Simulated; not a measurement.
TaTe (CsCl type, Pm-3m), DFT-PBEsol with PAW potentials, all energies at zero smearing, with the estimated change up to a 700 eV cutoff added, with one set of potentials and settings (totals compare only within such a set). Cell of 2 atoms (1 Ta, 1 Te): -16708.816 eV.

| element | reference phase | E (eV/atom) |
|---|---|---|
| Ta | Im-3m, 1 atoms in the cell | -9807.4091 |
| Te | P3_121, 3 atoms in the cell | -6901.6024 |

Formation energy per atom, worked out: (-16708.816 − 1×(-9807.4091) − 1×(-6901.6024))/2 = 0.098 eV/atom (9 kJ per mol of atoms), at 0 K, without zero-point energy or fitted corrections.

The start of the workflow was typed in or built on a structure type; neither database checked (COD, Materials Project) lists it. Its standing as an ambient phase is unchecked. Symmetry was held in the PBEsol relaxation; of distortions, only those at the zone centre were tested. No spin polarisation was allowed. The references are the lowest solids computed at this level, not always the standard phases. Scalar-relativistic: spin–orbit coupling is off unless named, which matters more the heavier the elements.

Potentials: the earlier of the program's two PAW sets. The files were generated under PBE; for other functionals the program regenerates the frozen cores, and for LDA and PBEsol the local potential too.
